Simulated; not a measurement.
SiGeBN in space group R3m (No. 160; B on 3a, N on 3a, Ge on 3a, Si on 3a), plane-wave PAW PBE+D3(BJ), all energies at zero smearing, with the estimated change up to a 700 eV cutoff added, with one set of potentials and settings (totals compare only within such a set). Cell of 4 atoms (1 B, 1 N, 1 Ge, 1 Si): -5470.913 eV.

```csv
element,reference phase,E (eV/atom)
B,"R-3m, 12 atoms in the cell",-156.1246
N,"P4_2/mnm, 4 atoms in the cell",-384.0808
Ge,"Fd-3m, 2 atoms in the cell",-4295.2765
Si,"Fd-3m, 2 atoms in the cell",-636.1231
```

Formation energy per atom, worked out: (-5470.913 − 1×(-156.1246) − 1×(-384.0808) − 1×(-4295.2765) − 1×(-636.1231))/4 = 0.173 eV/atom (17 kJ per mol of atoms), at 0 K, without zero-point energy or fitted corrections.

The start of the workflow was typed in or built on a structure type; neither database checked (COD, Materials Project) lists it. Its standing as an ambient phase is unchecked. Symmetry was held in the PBE+D3(BJ) relaxation; its stability against distortions is not shown here. Its formation energy is positive at this level, so this hypothetical structure lies above its elements at 0 K and is at best metastable. The references are the lowest solids computed at this level, not always the standard phases (solids in place of the gases).

Potentials: the earlier of the program's two PAW sets.
